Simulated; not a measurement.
Al (hcp (Mg type), P6_3/mmc) at seven volumes, plane-wave PAW PBEsol, shape and atoms relaxed at each. One row is withheld.

```
V (Å³/atom)  P (GPa)
-----------  -------
14.838          9.19
15.327          5.61
15.816             ?
16.305          0.00
16.794         -2.17
17.284         -4.01
17.773         -5.57
```

Fit the shown pressures and predict the withheld one.

P = (3/2)B₀(x^(7/2) − x^(5/2))[1 + (3/4)(B′ − 4)(x − 1)] with x = (V₀/V)^(2/3). Least squares on the six rows gives V₀ = 16.306 Å³/atom, B₀ = 78.6 GPa, B′ = 4.55. At V = 15.816, x = 1.0205 and P = 2.57 GPa. The run itself gave 2.58 GPa.

The first step of the workflow began from a Materials Project structure, measured or hypothetical; the Crystallography Open Database copy checked does not list it. It is not the phase usual at ambient conditions (space group No. 225). The cell was relaxed with PBEsol under the symmetry of its start; phonons on a q-mesh show no instability.

Potentials: the earlier of the program's two PAW sets. The files were generated under PBE; for other functionals the program regenerates the frozen cores, and for LDA and PBEsol the local potential too.
